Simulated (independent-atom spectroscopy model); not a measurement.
## Ce₂InPd₂: electron backscattering and penetration

Material: Ce₂InPd₂, density 8.556 g/cm³ (from a DFT-relaxed cell). Monte Carlo simulation with 6000 electron tracks, free-atom Dirac elastic cross sections and the Joy-Luo stopping power; no straggling, secondaries or channelling.

Beam tilt 0° from the normal.

```
beam (keV)  backscatter coefficient  mean exit energy / beam energy  depth holding 99 % of tracks (nm)  median deposition depth (nm)  radius holding 90 % of exits (nm)
         7                     0.41                            0.73                                220                            64                                110
        15                     0.41                            0.74                                690                           210                                380
        20                     0.41                            0.75                               1100                           320                                590
```

Run: 1.7 s of CPU time on 1 thread of Intel(R) Xeon(R) Processor @ 2.60GHz (shared host), peak memory 0.87 GiB.
